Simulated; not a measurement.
# RaSi2 in the ThSi2-type structure

Level of theory: DFT, r²SCAN, scalar-relativistic, no spin polarisation; plane waves to 600 eV with PAW datasets, 8×8×8 k-mesh, Gaussian smearing of 0.05 eV; PAW files: the program's generated set soft_2.

```xyz
6
Lattice="-2.4185 2.4185 7.1912 2.4185 -2.4185 7.1912 2.4185 2.4185 -7.1912" Properties=species:S:1:pos:R:3 pbc="T T T"
Ra    0.0000    0.0000    0.0000
Ra    0.0000    2.4185    3.5956
Si    0.0000    0.0000    6.0262
Si    2.4185    0.0000    2.4306
Si    2.4185    0.0000    4.7606
Si    0.0000    0.0000    8.3562
```

This is a trial structure made by placing the elements on a prototype's sites, so it needn't be the stable form.

Which orbitals carry the states at the Fermi level, and how many states are there?

Within 0.1 eV of it: Si 3p 83 %, Si 3s 15 % (shares among the projected shells). The density of states at the Fermi level is about 1.9 states/eV per cell, averaged over 0.3 eV.

Density of states (tetrahedra, averaged over 0.3 eV; states/eV per cell of 6 atoms; energy in eV from the Fermi level; projections on Löwdin-orthogonalised atomic orbitals, summed over sites):

| E | total | Si 3p | Si 3s | Ra 7s | Ra 6p | Ra 6s |
| --- | --- | --- | --- | --- | --- | --- |
| -5.80 | 0.77 | 0.30 | 0.42 | 0.01 | 0.03 | 0.00 |
| -5.50 | 0.93 | 0.39 | 0.48 | 0.01 | 0.03 | 0.00 |
| -5.20 | 1.32 | 0.61 | 0.63 | 0.03 | 0.04 | 0.01 |
| -4.90 | 1.97 | 0.98 | 0.86 | 0.06 | 0.04 | 0.02 |
| -4.60 | 0.82 | 0.42 | 0.35 | 0.02 | 0.02 | 0.01 |
| -4.30 | 0.50 | 0.26 | 0.20 | 0.01 | 0.01 | 0.00 |
| -4.00 | 0.31 | 0.16 | 0.13 | 0.01 | 0.01 | 0.00 |
| -3.70 | 0.19 | 0.10 | 0.08 | 0.00 | 0.00 | 0.00 |
| -3.40 | 0.92 | 0.78 | 0.07 | 0.03 | 0.02 | 0.01 |
| -3.10 | 4.69 | 4.17 | 0.14 | 0.14 | 0.12 | 0.04 |
| -2.80 | 5.67 | 5.17 | 0.08 | 0.12 | 0.19 | 0.03 |
| -2.50 | 1.89 | 1.73 | 0.04 | 0.04 | 0.05 | 0.01 |
| -2.20 | 0.95 | 0.74 | 0.09 | 0.07 | 0.02 | 0.01 |
| -1.90 | 3.04 | 2.32 | 0.25 | 0.25 | 0.08 | 0.03 |
| -1.60 | 2.16 | 1.67 | 0.17 | 0.14 | 0.07 | 0.02 |
| -1.30 | 2.61 | 2.15 | 0.15 | 0.07 | 0.08 | 0.01 |
| -1.00 | 6.39 | 5.23 | 0.38 | 0.11 | 0.21 | 0.01 |
| -0.70 | 5.90 | 4.61 | 0.49 | 0.06 | 0.19 | 0.00 |
| -0.40 | 4.13 | 3.21 | 0.33 | 0.03 | 0.07 | 0.00 |
| -0.10 | 2.08 | 1.48 | 0.26 | 0.02 | 0.01 | 0.00 |
| 0.20 | 1.73 | 1.30 | 0.20 | 0.01 | 0.01 | 0.00 |
| 0.50 | 1.74 | 1.26 | 0.21 | 0.02 | 0.01 | 0.00 |
| 0.80 | 1.67 | 1.11 | 0.25 | 0.03 | 0.01 | 0.00 |
| 1.10 | 1.47 | 0.87 | 0.28 | 0.03 | 0.01 | 0.00 |
| 1.40 | 2.29 | 1.09 | 0.37 | 0.06 | 0.01 | 0.00 |
| 1.70 | 2.16 | 0.97 | 0.32 | 0.07 | 0.01 | 0.00 |
| 2.00 | 2.61 | 1.21 | 0.39 | 0.14 | 0.01 | 0.00 |
| 2.30 | 3.32 | 1.48 | 0.42 | 0.20 | 0.02 | 0.00 |
| 2.60 | 4.56 | 1.87 | 0.45 | 0.32 | 0.02 | 0.01 |

No spin–orbit coupling, a notable omission for heavy elements.

Run time: the r2SCAN single point behind this (6 atoms in its input) needed 60 s of wall time on 8 threads (processor not recorded). The program was a development build.
